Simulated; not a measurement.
**How far is this Be₂CdS₃ from the hull?**

Theory: DFT PBE, scalar-relativistic, plane waves, PAW. All cells share a 420 eV cutoff and Γ-centred k meshes spaced at most about 0.3 Å⁻¹ (about 0.25 or finer for metals, 2π included). No spin polarisation.

The zero of energy is the elements' standard structures at the same level; no fitted shifts are applied.

Temperature and zero-point effects are left out. Weakly bound directions are ill-defined at this level, which has no dispersion term (Be2CdS3 P1). The reference form of S is held partly by dispersion forces, which this level lacks.

The competitors are the elements and 4 reference phases of this chemical system (from databases or known types: BeS, Cd2S, CdS, CdS2), relaxed at the same level; other known phases may be missing.

The candidate was reached from: a relaxed cell, shaken at random and relaxed again.

```
Be Cd S
1.0
     3.59897    0.00000    0.00000
    -0.00020    3.59920    0.00000
    -1.09560   -0.08712   20.22175
Be Cd S
4 2 6
Cartesian
  1.4172 0.3104 4.9499
  0.3014 0.1727 15.4343
  3.2169 2.1103 4.9493
  2.1005 1.9730 15.4352
  2.0997 0.1831 20.1890
  1.4248 2.1445 9.7235
  1.3961 2.0703 0.0522
  -0.3747 0.3446 9.8234
  3.2167 0.3104 3.7770
  0.3009 1.9716 14.2594
  1.4176 2.1107 6.1255
  2.1014 0.1725 16.6118
```

Problem. Into what would it decompose?

Solution. Its formation energy is -0.685 eV/atom. The lowest competing mixture at this composition is this:

```json
{"phase": "BeS", "space group": "F-43m (No. 216)", "source": "COD", "share of atoms": "0.6667", "ΔE_f (eV/atom)": "-1.070"}
{"phase": "CdS", "space group": "P6_3mc (No. 186)", "source": "COD", "share of atoms": "0.3333", "ΔE_f (eV/atom)": "-0.660"}
```

The mixture lies at -0.933 eV/atom, and the candidate lies 0.25 eV/atom above it. The candidate matches no cell in the subsets of the Crystallography Open Database and the Materials Project at hand. A phase this far over the hull is unlikely to be made.
